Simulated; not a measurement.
MgSe (rock salt), map of one atom of the cell

Starting cell, MgSe (rock salt):

```
CELL_PARAMETERS angstrom
      0.00000     5.47223     5.47223
      2.73611     0.00000     2.73611
      2.73611     2.73611     0.00000
ATOMIC_POSITIONS crystal
  Se 0.00000 0.00000 0.00000
  Se 0.50000 0.00000 0.00000
  Mg 0.25000 0.50000 0.50000
  Mg 0.75000 0.50000 0.50000
```

In this cell atom 3 (Mg, nearest neighbour Se at 2.736 Å; its periodic images, 3.9 Å or more away, move with it) is moved by u·(0.707, 0.707, 0.000) + v·(0.000, 0.000, 1.000); the rest is frozen.

Calculation: r2SCAN (plane waves to 500 eV, PAW, scalar-relativistic). k mesh 4×8×8 (Γ-centred), Fermi-Dirac smearing 0.05 eV. The energy includes the smearing's −TS. Points where atoms come too close for the PAW data are left out (x in tables, blank in figures). Fu and Fv are the components of the force on the atom. MgSe was relaxed with its symmetry unable to fall. ΔE is measured from the undisplaced structure. Axes are in Å.

ΔE (eV/cell), with u across and v down:

```tsv
v \ u	-0.900	-0.450	0.000	0.450	0.900
-0.900	2.498	x	x	x	2.498
-0.450	1.361	0.665	0.518	0.665	1.361
0.000	1.382	0.293	0.000	0.293	1.382
0.450	1.361	0.665	0.518	0.665	1.361
0.900	2.498	x	x	x	2.498
```

Fu (eV/Å), with u across and v down:

```csv
v \ u,-0.900,-0.450,0.000,0.450,0.900
-0.900,-1.55,x,x,x,1.55
-0.450,2.42,0.77,0.00,-0.77,-2.42
0.000,3.49,1.41,0.00,-1.41,-3.49
0.450,2.42,0.77,0.00,-0.77,-2.42
0.900,-1.55,x,x,x,1.55
```

Read from the data:

Lowest place on the grid: u = 0.000 Å, v = 0.000 Å (0 meV/cell).

The 25 points together took around 23 core-minutes (rough).

(A displaced cell: forces are minus the slopes of the energy, force constants its curvatures, and phonons follow from these.)
